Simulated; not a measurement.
K2S (anti-fluorite, space group No. 225) under volume change, r²SCAN (plane waves, PAW), scaled uniformly.

```
V (Å³/atom)  E − E(relaxed) (meV/atom)  P (GPa)  gap on the k-mesh (eV)
-----------  -------------------------  -------  ----------------------
30.808                            20.5     2.34                    3.00
31.824                             8.6     1.43                    2.92
32.840                             2.0     0.66                    2.83
33.855                             0.0     0.00                    2.76
34.871                               …        …                       …
35.887                             6.9    -1.03                    2.61
36.902                               …        …                       …
```

Question: Some entries are withheld; supply them.

Answer: 
- 36.902, E − E(relaxed) (meV/atom): 14.8
- 36.902, P (GPa): -1.44
- 36.902, gap on the k-mesh (eV): 2.54
- 34.871, E − E(relaxed) (meV/atom): 1.8
- 34.871, P (GPa): -0.56
- 34.871, gap on the k-mesh (eV): 2.68

Question: What does a third-order Birch–Murnaghan fit give for V₀, B₀ and B′?

Answer: V₀ = 33.86 Å³/atom, B₀ = 20.2 GPa, B′ = 4.4.

Question: How does the gap respond to pressure near equilibrium?

Answer: dE_g/d ln V ≈ -2.5 eV, so dE_g/dP = −(dE_g/d ln V)/B₀ ≈ 130 meV/GPa (for the gap sampled on this mesh).

Space group Fm-3m (anti-fluorite). Symmetry was held in the r²SCAN relaxation; of distortions, only those at the zone centre were tested.

Potentials: the later of the program's two PAW sets.
